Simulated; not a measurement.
Here is the system:

MgS:
```cif
data_Mg4S4
_chemical_formula_sum 'Mg4 S4'
_space_group_name_H-M_alt 'Fm-3m'
_space_group_IT_number 225
_space_group_name_Hall '-F 4 2 3'
_cell_length_a 5.18204
_cell_length_b 5.18204
_cell_length_c 5.18204
_cell_angle_alpha 90.000
_cell_angle_beta 90.000
_cell_angle_gamma 90.000
loop_
_atom_site_label
_atom_site_type_symbol
_atom_site_symmetry_multiplicity
_atom_site_Wyckoff_symbol
_atom_site_fract_x
_atom_site_fract_y
_atom_site_fract_z
_atom_site_occupancy
Mg1 Mg 4 b 0.50000 0.50000 0.50000 1
S1 S 4 a 0.00000 0.00000 0.00000 1
```
(The calculation used a cell of 2 atoms; values per cell refer to that cell.)

This is the PBEsol-relaxed structure.

**Question.** All from the unnamed program at the PBEsol level (PAW), unless another level is named. Give the static dielectric constant ε0 (ions relaxed, cell fixed).

**Answer.** 14.8.

**Question.** Predict the electronic dielectric constant ε∞ (DFPT).

**Answer.** 5.53.

The PBEsol relaxation started from a monoclinic tenorite-type cell and ended in the rock-salt structure; phonons on a q-mesh show no instability. The volume moved by -30 % from the start of the relaxation.

Potentials: the later of the program's two PAW sets.
